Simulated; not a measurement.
Task: Free-standing sheets of CaSe, square layer and BaTe, square layer are relaxed with r²SCAN+D4 (plane waves, PAW), and their levels computed with HSE06. Aligned at the vacuum level, what band offsets and what type of junction result?

Result: CaSe: VBM -5.43, CBM -2.07 eV; BaTe: VBM -4.74, CBM -2.25 eV. Valence offset 0.69 eV (BaTe higher), conduction offset 0.19 eV (BaTe lower): type I (straddling).

Natural alignment of Kohn–Sham levels: no interface dipole, strain or quasiparticle shift.

All cells were relaxed under the symmetry of their starts (and spin orders); stability against distortions was not tested throughout. Spin–orbit coupling is left out wherever it is not named. Constructed layers (a layer type filled with these elements): CaSe, square layer; BaTe, square layer.

Potentials: the later of the program's two PAW sets.

Edges and masses are those of Kohn–Sham bands, whose gap is no quasiparticle gap.
